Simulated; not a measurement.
Relaxed HgSe (zinc blende):

```
HgSe
1.0
    0.00000     3.09174     3.09174
    3.09174     0.00000     3.09174
    3.09174     3.09174     0.00000
Se Hg
1 1
Direct
  0.25000   0.25000   0.25000
  0.00000   0.00000   0.00000
```

In each cell atom 2 (Hg, nearest neighbour Se at 2.678 Å; its periodic images, 4.4 Å or more away, move with it) moves by s·(1.000, 0.000, 0.000) (along Cartesian x), the rest being held.

Method: r2SCAN (plane waves to 500 eV, PAW, scalar-relativistic). k mesh 8×8×8 (Γ-centred), Fermi-Dirac smearing 0.05 eV. E stands for the smeared free energy. Stress and pressure are positive under compression. With partly filled bands, energies and forces of such displacements shift with the k mesh and the smearing. F∥ is the force on the atom along that direction. At this level the bands of HgSe touch or barely overlap. HgSe was relaxed with its symmetry unable to fall. Spin-orbit coupling is left out, though Hg is heavy. ΔE is measured from the undisplaced structure.

```csv
s (Å),ΔE (meV/cell),F∥ (eV/Å),P (GPa)
-0.270,98,0.706,1.2
-0.216,63,0.574,0.8
-0.162,36,0.438,0.5
-0.108,16,0.297,0.2
-0.054,4,0.150,0.1
0.000,0,0.000,0.0
0.054,4,-0.150,0.1
0.108,16,-0.297,0.2
0.162,36,-0.438,0.5
0.216,63,-0.574,0.8
0.270,98,-0.706,1.2
```

Summary:

```
Item                                                                                                                                             Value
--------------------------------------------------------  --------------------------------------------------------------------------------------------
Energy at s = 0.270 Å                                                                                                                      98 meV/cell
Force along the line at s = -0.270 Å                                                                                                        0.706 eV/Å
Symmetry of the curve                                                                                                    even: the same for both signs
Shape of the curve                                                                      a single well with its minimum at or next to zero displacement
Force constant k = d²E/ds² at s = 0 (finite differences)                                                                                    2.79 eV/Å²
Harmonic estimate at the end of the scan                  ½ks² = 102 meV/cell against the computed 98 meV/cell, so the well is close to harmonic there
Zone-centre optical wavenumber from k                                                                                                         116 cm⁻¹
```

(A displaced cell: forces are minus the slopes of the energy, force constants its curvatures, and phonons follow from these.)
